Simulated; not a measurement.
# Ca3SiSe and its competing phases

Method: DFT PBE, scalar-relativistic, plane waves, PAW. All cells share a 420 eV cutoff and Γ-centred k meshes spaced at most about 0.3 Å⁻¹ (2π included). No spin polarisation.

Energies over the elements count from the elements' standard structures at the same level, with no fitted energy shifts.

These are static total energies at zero pressure. The reference form of Se is held partly by dispersion forces, which this level lacks.

The competitors are the elements and 9 reference phases of this chemical system (from databases or known types, among them Ca2Si, Ca2SiSe4, Ca3Si4, Ca5Si3, CaSe, CaSi, CaSi2, CaSi3), relaxed at the same level; other known phases may be missing.

The candidate was reached from: Mg3BiSb type (P3m1).

```
Ca Si Se
1.0
     5.04750    0.00000    0.00000
    -2.52375    4.37126    0.00000
     0.00000    0.00000    6.46439
Ca Si Se
3 1 1
Direct
  0.00000 0.00000 0.96660
  0.33333 0.66667 0.32020
  0.66667 0.33333 0.68908
  0.33333 0.66667 0.79236
  0.66667 0.33333 0.23176
```

Problem. Into what would it decompose?

Solution. Its formation energy is -0.938 eV/atom. The lowest competing mixture at this composition is this:

| phase | space group | source | share of atoms | ΔE_f (eV/atom) |
| --- | --- | --- | --- | --- |
| CaSe | Fm-3m (No. 225) | textbook type | 0.4000 | -2.031 |
| Ca2Si | Pnma (No. 62) | Materials Project | 0.6000 | -0.465 |

The mixture lies at -1.091 eV/atom, and the candidate lies 153 meV/atom above it (154 meV/atom from unrounded values). The candidate matches no cell in the subsets of the Crystallography Open Database and the Materials Project at hand. It is metastable at best. Whether it is a true minimum wasn't tested by phonons.
